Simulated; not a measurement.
A starting guess for BaN:

```yaml
crystal:
  lattice:
    - [0.00000, 3.05850, 3.05850]
    - [3.05850, 0.00000, 3.05850]
    - [3.05850, 3.05850, 0.00000]
  atoms:
    - { symbol: Ba, position: [0.00000, 0.00000, 0.00000] }
    - { symbol: N, position: [0.75000, 0.75000, 0.75000] }
```

What pressure does the unnamed program at the PBEsol level (PAW) find here?

-3.1 GPa.

Cell and atoms are relaxed under the start's symmetry. What changes?

The volume shrinks by 7.8 % and the energy changes by -23 meV/atom; space group F-43m. Structure at the end of this first relaxation, on a coarse k-mesh:
```yaml
crystal:
  lattice:
    - [0.00000, 2.97708, 2.97708]
    - [2.97708, 0.00000, 2.97708]
    - [2.97708, 2.97708, 0.00000]
  atoms:
    - { symbol: Ba, position: [0.00000, 0.00000, 0.00000] }
    - { symbol: N, position: [0.75000, 0.75000, 0.75000] }
```

The start of the workflow was typed in or built on a structure type; neither database checked (COD, Materials Project) lists it. Whether it is the stable phase at ambient conditions was not checked. The cell was relaxed with PBEsol under the symmetry of its start; whether a distortion lowers the energy is not shown. No magnetic moments were set, though the cell has an odd number of electrons and a hole in the N 2p shell: a spin-polarised state may lie lower and have another volume. Its formation energy is positive at this level, so the cell may be metastable or incomplete. Scalar-relativistic: spin–orbit coupling is off unless named, which matters more the heavier the elements.

Potentials: the earlier of the program's two PAW sets. The files were generated under PBE; for other functionals the program regenerates the frozen cores, and for LDA and PBEsol the local potential too.
